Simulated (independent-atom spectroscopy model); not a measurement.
Calculated thin-foil intensities (RBEB ionisation, xraylib yields and rates) for an ideal detector. Only a fixed set of main lines is modelled (Kα, Kβ; from Sc Lℓ, Lη, Lα, Lβ1-4,6,15, Lγ1-3; from Gd Mα and Mβ, which are rough), and Siegbahn partners within 80 eV are merged at their weighted mean. Lines under 0.5 % are left out. Conditions: 300 keV beam, spectrum up to 10 keV.

Q: Which composition gives this spectrum?

```csv
energy (keV),relative intensity
0.183,14.3
0.392,42.6
2.622,47.1
2.816,3.8
3.690,100.0
4.013,12.6
```

In this model the signal per atom, relative to the largest, is 0.287 for the peak at 0.183, 0.426 for the peak at 0.392, 0.942 for the peak at 2.622, 1.00 for the peak at 3.690.

A. Ca₂B₃N₂Cl
B. Ca₂BN₂Cl
C. Ca₂B₂N₂Cl
D. Ca₂B₃N₂Cl₂

A: B. Assignments: 0.183 B Kα1,2, 0.392 N Kα1,2, 2.622 Cl Kα1,2, 2.816 Cl Kβ1,3, 3.690 Ca Kα1,2, 4.013 Ca Kβ1,3. Intensity over signal per atom gives B 14.3/0.287 ≈ 50, N 42.6/0.426 ≈ 100, Cl 47.1/0.942 ≈ 50, Ca 100.0/1.00 ≈ 100, in the ratio 1 : 2 : 1 : 2.
